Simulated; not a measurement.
An unnamed-code run. Input:

Unnamed-code input:
```yaml
crystal:
  lattice:
    - [-1.8932653742, 1.8932653742, 4.0518418996]
    - [1.8932653742, -1.8932653742, 4.0518418996]
    - [1.8932653742, 1.8932653742, -4.0518418996]
  atoms:
    - { symbol: Ga, position: [0.75, 0.25, 0.5] }
    - { symbol: Ga, position: [0.25, 0.75, 0.5] }
    - { symbol: Ga, position: [0.5, 0.5, 0.0] }
    - { symbol: Tc, position: [0.0, 0.0, 0.0] }
kpoints:
  mp_grid: { grid: [15, 15, 15] }
  band_path:
    path:
      - [[0.0, 0.0, 0.0], [0.0, 0.0, 0.5], [0.25, 0.25, 0.25], [0.0, 0.5, 0.0], [0.0, 0.0, 0.0], [0.5, 0.5, -0.5], [0.3045830765, 0.6954169235, -0.3045830765]]  # Γ-X-P-N-Γ-M-S
      - [[-0.3045830765, 0.3045830765, 0.3045830765], [0.0, 0.0, 0.0]]  # S_0-Γ
      - [[0.0, 0.0, 0.5], [-0.1091661531, 0.1091661531, 0.5]]  # X-R
      - [[0.5, 0.5, -0.1091661531], [0.5, 0.5, -0.5]]  # G-M
    npoints: 12
hamiltonian:
  xc: r2scan
  pseudopotentials: { kind: paw }
scf:
  n_extra_bands: 8
  convergence: { dr2_threshold: 0.0000000001 }
  occupations: { method: gaussian, width: 0.1 }
checkpoint: { write: metal.run }
output:
  forces: true
  stress: true
  eigenvalues: true
  cutoff_correction: 700 eV
  dos:
    e_range: [-15.0, 12.0]
    de: 0.05
    nscf_kmesh: { grid: [23, 23, 23] }
    projected: { site_lists: { cell: [Ga, Tc] } }
```

Output (shortened):

```
Pseudopotentials: kind: paw
Pseudopotential: Ga, paw, valence charge 13
Pseudopotential: Tc, paw, valence charge 15
Functional definition: r2SCAN
Crystal: 4 atoms, lattice volume = 58.095 Å³
Basis set: ecut = 500 eV, 1451 PW (Γ), exchange–correlation on 144×144×144 points (64 copies of the dense FFT grid, shifted against one another)
Bands: 35, of which v1, the nominal top of the filled ones, is band 27 counted from 1 (26 counted from 0)
Symmetry: 16 space group operations
Space group: I4/mmm (ITA 139), of the structure as read, at distance tolerance 3.9e-5 Å
k-points: 288 of 3375
PAW frozen core: Ga, regenerated for the run's functional
PAW frozen core: Tc, regenerated for the run's functional
Initial density: superposition of atomic densities (chi_scale 0.1, normalization cell, long waves kept (reshape's long-wave potential 0.00 eV rms))
Initial wavefunctions: pseudopotential atomic-orbital guess
Eigensolver: davidson
Functional: x = r2scan, c = r2scan; τ floored in thin density (d = 2e-4 eV/Å³)
SCF iter   1: F=—  HF=-16781.308129 eV  |F-HF|=—  |Δ(HF+E_count)|=         —  Δρ=6.53e-2  dr2=4.71e0  dr2_τ=3.50e-1  ethr=3.10e-3  ⟨swp⟩=5.2  Hψ=35927  notcnv=0  defer=20
all-band conjugate gradients solve this SCF's bands
preconditioner: auto → Kerker (q_TF=auto, 2.695 Å⁻¹)
SCF iter   2: F=—  HF=-16780.680042 eV  |F-HF|=—  |Δ(HF+E_count)|=   6.28e-1  Δρ=3.42e-2  dr2=5.29e-1  dr2_τ=3.06e-1  ethr=3.10e-3  ⟨swp⟩=2.0  Hψ=14456  notcnv=0  defer=684
SCF iter   3: F=—  HF=-16780.671371 eV  |F-HF|=—  |Δ(HF+E_count)|=   8.67e-3  Δρ=1.75e-2  dr2=2.60e-1  dr2_τ=2.64e-2  ethr=9.79e-4  ⟨swp⟩=3.0  Hψ=19551  notcnv=0  defer=681
SCF iter   4: F=—  HF=-16780.652948 eV  |F-HF|=—  |Δ(HF+E_count)|=   1.84e-2  Δρ=5.35e-3  dr2=1.02e-2  dr2_τ=1.71e-3  ethr=4.82e-4  ⟨swp⟩=2.0  Hψ=17108  notcnv=0  defer=681
SCF iter   5: F=—  HF=-16780.652060 eV  |F-HF|=—  |Δ(HF+E_count)|=   8.88e-4  Δρ=2.63e-3  dr2=2.44e-3  dr2_τ=1.38e-4  ethr=1.89e-5  ⟨swp⟩=2.0  Hψ=14751  notcnv=0  defer=681
SCF iter   6: F=—  HF=-16780.653228 eV  |F-HF|=—  |Δ(HF+E_count)|=   1.17e-3  Δρ=5.39e-4  dr2=2.28e-4  dr2_τ=5.64e-6  ethr=4.52e-6  ⟨swp⟩=2.2  Hψ=15327  notcnv=0  defer=681
SCF iter   7: F=—  HF=-16780.653367 eV  |F-HF|=—  |Δ(HF+E_count)|=   1.40e-4  Δρ=2.28e-4  dr2=2.57e-5  dr2_τ=1.60e-6  ethr=4.22e-7  ⟨swp⟩=2.4  Hψ=13914  notcnv=0  defer=681
SCF iter   8: F=—  HF=-16780.653399 eV  |F-HF|=—  |Δ(HF+E_count)|=   3.19e-5  Δρ=1.09e-4  dr2=5.19e-6  dr2_τ=2.95e-7  ethr=4.75e-8  ⟨swp⟩=2.0  Hψ=16049  notcnv=0  defer=681
SCF iter  14: F=-16780.653396 eV  HF=-16780.653396 eV  |F-HF|=1.09e-11  |Δ(HF+E_count)|=  3.86e-10  Δρ=3.05e-7  dr2=5.55e-11  dr2_τ=1.38e-12  ethr=1.00e-12  ⟨swp⟩=9.1  Hψ=45416  notcnv=0
SCF 1 converged in 14 iterations: F = -16780.653396 eV  dr2 = 5.55e-11
NSCF: frozen V_eff on 112 k-points
NSCF: frozen V_eff on 936 k-points
SCF converged after 14 iterations
Free energy (F): -16780.653396 eV
Harris-Foulkes:  -16780.653396 eV  (|F-HF|=1.09e-11)
Internal energy: -16780.641124 eV  (E = F + TS)
E sigma→0 (E₀):  -16780.647260 eV
Entropy (-TS):   -0.012272 eV (-3.068 meV/atom)
Estimated correction to a cutoff of 700 eV: -0.005937 eV
Fermi energy:    15.965675 eV
--- Per-component energies (eV) ---
  E_band       = -68.476886
  E_kinetic    = 976.745570
  E_local      = -5994.034490  (includes V_loc(G=0)·N_el)
  E_nonlocal   = 1564.181054
  E_hartree    = 2629.354918
  E_xc         = -423.997847
  E_vxc        = -514.893812  (∫ρ·V_xc dr)
  E_paw        = -9305.216717  (= ΣΔE_a)
  E_vpaw       = -1391.653857  (= ΣTr[D̂ρ^β])
  E_aug_tail   = -0.000153  (compensation charges beyond the density's cutoff)
  E_vtau       = 32.468843  (kinetic-family band-sum trace: ∫τ·v_τ [+ j·A + Jᵃ·Aᵃ] dr)
  E_ewald      = -6225.470707
  E_core_change = -2.202751  (= ΣΔE_core)
  E_smearing   = -0.012272  (= −TS)
  E_closure    = 0.000000  (closes the sum)
  Σ components = -16780.653396   (vs F -16780.653396, Δ=0.00e0)
  [band-id]    e_kinetic+e_local+e_nonlocal+2·e_hartree+e_vxc+e_vpaw+e_augmentation_tail+e_vtau = -68.477010   (vs E_band -68.476886, Δ=-1.23e-4)
--- Forces (eV/Å), atoms counted from 1 ---
  atom   1  Ga     0.00000000     0.00000000     0.00000000
  atom   2  Ga     0.00000000     0.00000000     0.00000000
  atom   3  Ga     0.00000000     0.00000000     0.00000000
  atom   4  Tc     0.00000000     0.00000000     0.00000000
  max |Σ_I F_I| component: 2.78e-17 eV/Å
--- Stress (GPa, compression-positive) ---
        0.000374       0.000000       0.000000
        0.000000       0.000374       0.000000
        0.000000       0.000000      -0.001048
  P = ⅓ Tr σ = -0.0001 GPa (-0.001 kbar)
  The stress holds the Pulay correction. Without it, at fixed plane waves, as pw.x and ABINIT print it: P = -0.0823 GPa
  The stress includes an estimate of the error left by incomplete SCF convergence (largest component  0.0000 GPa …
--- Band table (eV; the first three rows and the last of 288) ---
  k-point 0: bands = ["-52.5901", "-24.0494", "-23.9270", "-23.9270", "-0.4661", "-0.3376", "-0.3257", "-0.1548", "-0.1548", "-0.1400", "-0.1400", "-0.0135", "0.0083", "0.0282", "0.1304", "0.1623", "0.1660", "0.1660", "0.3191", "2.7813", "11.2066", "12.3419", "12.5131", "12.5246", "12.5246", "15.0735", "15.8674", "17.3933", "17.3933", "18.8071", "19.1625", "19.1625", "19.2856", "22.1701", "23.4138"]
  k-point 1: bands = ["-52.5900", "-24.0493", "-23.9285", "-23.9281", "-0.4526", "-0.3269", "-0.3154", "-0.1557", "-0.1535", "-0.1471", "-0.1341", "-0.0052", "0.0113", "0.0325", "0.1222", "0.1555", "0.1555", "0.1655", "0.3031", "2.8862", "11.2795", "11.8525", "12.1641", "12.4593", "13.0935", "14.6664", "16.2508", "17.2557", "17.4006", "18.0094", "19.0216", "19.3516", "20.6264", "22.6722", "23.2242"]
  k-point 2: bands = ["-52.5898", "-24.0489", "-23.9324", "-23.9313", "-0.4197", "-0.2938", "-0.2874", "-0.1643", "-0.1590", "-0.1489", "-0.1177", "0.0177", "0.0183", "0.0423", "0.1016", "0.1267", "0.1372", "0.1501", "0.2701", "3.2000", "11.3920", "11.4378", "11.4756", "12.3268", "13.7354", "13.7392", "16.9245", "17.0656", "17.1846", "17.3493", "19.1788", "20.0341", "21.7964", "22.1871", "23.1302"]
  k-point 287: bands = ["-52.5900", "-24.0536", "-23.9286", "-23.9272", "-0.4365", "-0.4299", "-0.3785", "-0.3783", "-0.1896", "-0.1785", "-0.0081", "-0.0021", "0.0744", "0.0790", "0.1429", "0.1890", "0.1891", "0.2696", "0.3090", "4.8942", "5.9619", "11.5241", "13.2793", "13.4035", "14.2847", "14.6491", "14.6844", "15.1881", "19.0148", "19.7045", "21.4282", "21.8868", "22.1452", "22.6674", "24.8547"]
  band table: 35 of 35 bands, residual norms ≤ 1.0e-3 eV
```

Cost: around 2.9 core-minutes (rough) on shared cores.

The first step of the workflow began from a Materials Project structure, measured or hypothetical; the Crystallography Open Database copy checked does not list it. With Ga and Tc taken as one species the sites form a face-centred cubic lattice stretched along c, so it may be an ordered model of a mixed-site phase. Its standing as an ambient phase is unchecked. Symmetry was held in the r²SCAN relaxation; its stability against distortions is not shown here. No spin polarisation was allowed. Axis ratios of metals converge slowly with the k-mesh, so a and c are less sure than the volume. Spin–orbit coupling is left out wherever it is not named.

Potentials: the later of the program's two PAW sets.

The unnamed code is a plane-wave DFT program.
